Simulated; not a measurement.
CsSnI$_{3}$ (cubic perovskite)

```yaml
crystal:
  lattice:
    - [12.54267, 0.00000, 0.00000]
    - [6.27133, 6.27133, 0.00000]
    - [6.27133, 0.00000, 6.27133]
  atoms:
    - { symbol: Cs, position: [0.00000, 0.00000, 0.00000] }
    - { symbol: Cs, position: [0.50000, 0.00000, 0.00000] }
    - { symbol: Sn, position: [0.75000, 0.50000, 0.50000] }
    - { symbol: Sn, position: [0.25000, 0.50000, 0.50000] }
    - { symbol: I, position: [0.50000, 0.50000, 0.50000] }
    - { symbol: I, position: [0.00000, 0.50000, 0.50000] }
    - { symbol: I, position: [0.00000, 0.50000, 0.00000] }
    - { symbol: I, position: [0.50000, 0.50000, 0.00000] }
    - { symbol: I, position: [0.00000, 0.00000, 0.50000] }
    - { symbol: I, position: [0.50000, 0.00000, 0.50000] }
```

The atoms are displaced by Q × the pattern below (from a DFPT mode at R = (0.5, 0.5, 0.5), largest move 1; Q in Å), at fixed cell. It is one choice among 3 degenerate patterns. (q is in reciprocal vectors of the primitive cell; the cell shown is doubled to hold the pattern.)

| atom | x | y | z |
|---|---|---|---|
| I7 | 0.000 | 1.000 | 0.000 |
| I8 | 0.000 | -1.000 | 0.000 |
| I9 | 0.000 | 0.000 | -1.000 |
| I10 | 0.000 | 0.000 | 1.000 |

Atoms not listed stay in place.

All values below come from PBE (plane waves to 420 eV, PAW, scalar-relativistic). k mesh 6×6×6 (Γ-centred), Fermi-Dirac smearing 0.05 eV. E stands for the smeared free energy. CsSnI3 was relaxed with its symmetry unable to fall. Spin-orbit coupling is left out, though I is heavy. This is a high-temperature form of CsSnI3. ΔE is measured from the undisplaced structure.

```json
[
 {"Q (Å)": "-0.660", "ΔE (meV/cell)": "-44.1"},
 {"Q (Å)": "-0.550", "ΔE (meV/cell)": "withheld"},
 {"Q (Å)": "-0.440", "ΔE (meV/cell)": "-43.3"},
 {"Q (Å)": "-0.330", "ΔE (meV/cell)": "-29.2"},
 {"Q (Å)": "-0.220", "ΔE (meV/cell)": "-14.6"},
 {"Q (Å)": "-0.110", "ΔE (meV/cell)": "-3.9"},
 {"Q (Å)": "0.000", "ΔE (meV/cell)": "0.0"},
 {"Q (Å)": "0.110", "ΔE (meV/cell)": "-3.9"},
 {"Q (Å)": "0.220", "ΔE (meV/cell)": "-14.6"},
 {"Q (Å)": "0.330", "ΔE (meV/cell)": "-29.2"},
 {"Q (Å)": "0.440", "ΔE (meV/cell)": "-43.3"},
 {"Q (Å)": "0.550", "ΔE (meV/cell)": "withheld"},
 {"Q (Å)": "0.660", "ΔE (meV/cell)": "-44.1"}
]
```

### Question
Fit an even polynomial form (powers 2, 4) to the given rows and predict ΔE at Q = 0.550.

### Answer
Least squares on the 11 given rows: ΔE = (-322.9)·Q² + (508.8)·Q⁴, in meV/cell with Q in Å; root-mean-square residual 0.10 meV/cell. At 0.550 the fit gives -51.1 meV/cell; the calculation gives -50.8 meV/cell, so the interpolation is off by -0.3 (-0.6 %). The quadratic term alone would give -97.7 meV/cell: it is negative, as the undisplaced cell is unstable along this move.

(For displaced atoms, the force is minus the slope of the energy, and its curvature is a force constant, which sets phonon frequencies.)
